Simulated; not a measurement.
**Settings compared: LaSNO**

Run with:

```bash
dft run input.yaml --threads 1 --pin off --max-ram 2560MiB --backend cpu --events-out ev --progress --plain --runs-dir out
```

input.yaml:

```yaml
crystal:
  lattice:
    - [3.917989, 0.0, 0.0]
    - [0.0, 3.917989, 0.0]
    - [0.0, 0.0, 8.350627]
  atoms:
    - { symbol: O, position: [0.25, 0.75, 0.0] }
    - { symbol: O, position: [0.75, 0.25, 0.0] }
    - { symbol: S, position: [0.25, 0.25, 0.661] }
    - { symbol: S, position: [0.75, 0.75, 0.339] }
    - { symbol: La, position: [0.25, 0.25, 0.1478] }
    - { symbol: La, position: [0.75, 0.75, 0.8522] }
    - { symbol: "N", position: [0.25, 0.75, 0.5] }
    - { symbol: "N", position: [0.75, 0.25, 0.5] }
  symmetry: { tolerance: 0.0003 }
kpoints:
  mp_grid: { grid: [5, 5, 2], shift: [0, 0, 0] }
magnetization:
  spin_polarized: false
scf:
  occupations: { method: fermi_dirac }
hamiltonian:
  pseudopotentials: { kind: paw }
  xc: pbe
basis:
  ecutwfc: 420
output:
  forces: true
  stress: true
  eigenvalues: true
```

Origin of the cell: a known structure type with other elements, at an estimated volume, so it need not be a known compound.

The smearing width isn't typed, so it takes its default of 0.1 eV.

Output of this run (shortened):

```
Pseudopotentials: kind: paw
Pseudopotential: O, paw, valence charge 6, recommended cutoff 420 eV (normal), O.paw
Pseudopotential: S, paw, valence charge 6, recommended cutoff 420 eV (normal), S.paw
Pseudopotential: La, paw, valence charge 11, recommended cutoff 420 eV (normal), La.paw
Pseudopotential: N, paw, valence charge 5, recommended cutoff 420 eV (normal), N.paw
Functional definition: PBE
  exchange = pbe_x(kappa = kappa, mu = beta*pi^2/3)
  correlation = pbe_c(beta = beta)
Crystal: 8 atoms, lattice volume = 128.187 Å³
Basis set: ecut = 420 eV, 2539 PW (Γ), exchange–correlation on 54×54×120 points (8 copies of the dense FFT grid, shifted against one another)
Bands: 36, of which v1, the nominal top of the filled ones, is band 28 counted from 1 (27 counted from 0)
Symmetry: 16 space group operations
[… 10 lines left out …]
Initial density: superposition of atomic densities (neutral atoms: chi_scale 0, normalization atom), corrected by the library's trained network
Functional: x = pbe(κ = 0.804, μ = 0.219515), c = pbe(β = 0.066725)
SCF iter   1: F=—  HF=-16206.629397 eV  Δρ=8.54e-3  dr2=1.91e-1
SCF iter   2: F=—  HF=-16206.616699 eV  Δρ=4.27e-3  dr2=5.91e-2
SCF iter   3: F=—  HF=-16206.611814 eV  Δρ=7.46e-4  dr2=3.52e-3
SCF iter   4: F=—  HF=-16206.611450 eV  Δρ=7.15e-4  dr2=1.17e-3
SCF iter   5: F=—  HF=-16206.611208 eV  Δρ=2.49e-4  dr2=2.66e-4
SCF iter   6: F=—  HF=-16206.611167 eV  Δρ=8.97e-5  dr2=1.30e-5
SCF iter   7: F=—  HF=-16206.611118 eV  Δρ=2.43e-5  dr2=1.79e-6
SCF iter   8: F=—  HF=-16206.611119 eV  Δρ=8.02e-6  dr2=1.31e-7
SCF iter   9: F=-16206.611119 eV  HF=-16206.611119 eV  Δρ=1.90e-6  dr2=8.55e-9
SCF 1 converged in 9 iterations: F = -16206.611119 eV  dr2 = 8.55e-9
SCF converged after 9 iterations
Free energy (F): -16206.611119 eV
Harris-Foulkes:  -16206.611119 eV  (|F-HF|=1.83e-9)
Internal energy: -16206.343654 eV  (E = F + TS)
E sigma→0 (E₀):  -16206.477387 eV
Entropy (-TS):   -0.267465 eV (-33.433 meV/atom)
Fermi energy:    10.349433 eV
--- Per-component energies (eV) ---
  E_band       = -17.162868
  E_kinetic    = 1192.974755
  E_local      = -2056.948076  (includes V_loc(G=0)·N_el)
  E_nonlocal   = 442.468922
  E_hartree    = 727.519846
  E_xc         = -736.773064
  E_vxc        = -805.885650  (∫ρ·V_xc dr)
  E_paw        = -12602.249514  (= ΣΔE_a)
  E_vpaw       = -244.818243  (= ΣTr[D̂ρ^β])
  E_aug_tail   = 0.005027  (compensation charges beyond the density's cutoff)
  E_ewald      = -3173.341549
  E_smearing   = -0.267465  (= −TS)
  Σ components = -16206.611119   (vs F -16206.611119, Δ=0.00e0)
--- Forces (eV/Å), atoms counted from 1 ---
  atom   1  O      0.000000     0.000000    -0.000000
  atom   2  O      0.000000     0.000000    -0.000000
  atom   3  S      0.000000     0.000000    -2.481490
  atom   4  S      0.000000     0.000000     2.481490
  atom   5  La     0.000000     0.000000     1.830363
  atom   6  La     0.000000     0.000000    -1.830363
  atom   7  N      0.000000     0.000000     0.000000
  atom   8  N      0.000000     0.000000     0.000000
  max |Σ_I F_I| component: 2.22e-16 eV/Å
--- Stress (GPa, compression-positive) ---
        8.533103       0.000000       0.000000
        0.000000       8.533103       0.000000
        0.000000       0.000000      -6.710952
  P = ⅓ Tr σ = 3.4518 GPa (34.518 kbar)
```

The same input was run again with these changes:

1. `scf.algorithm` default → direct_min
2. `hamiltonian.xc` pbe → revpbe; `basis.xc_grid` default → 4
3. `basis.ecutwfc` 420 → "800 eV"
4. `magnetization` { spin_polarized: false } → { spin_polarized: true, spin_orbit: true }; `hamiltonian.pseudopotentials` { kind: paw } → { kind: nc }; `scf.max_iter` default → 100; typed moments: none

| run | end | SCF iterations | P (GPa) | max force component (eV/Å) | moment (μB) | ΔE(σ→0) (meV/atom) |
| --- | --- | --- | --- | --- | --- | --- |
| base | converged | 9 | 3.45 | 2.481 | – | 0 |
| 1 | converged | 8 | 3.45 | 2.481 | – | 0.00 |
| 2 | converged | 9 | 5.57 | 2.446 | – | – |
| 3 | converged | 9 | 3.45 | 2.481 | – | -2.82 |
| 4 | input refused | 0 | – | – | – | – |

Energies are compared only where functional, datasets, charge and starting cell are the same.

Caveats of the base run: no spin, though holes on the anions or broken bonds may carry moments; no spin-orbit coupling, though heavy elements are present; the k mesh is coarse if the cell is a metal.


Time of the base run: 5.7 s of wall time on 1 CPU thread(s) of a shared host, from the program's own first density.
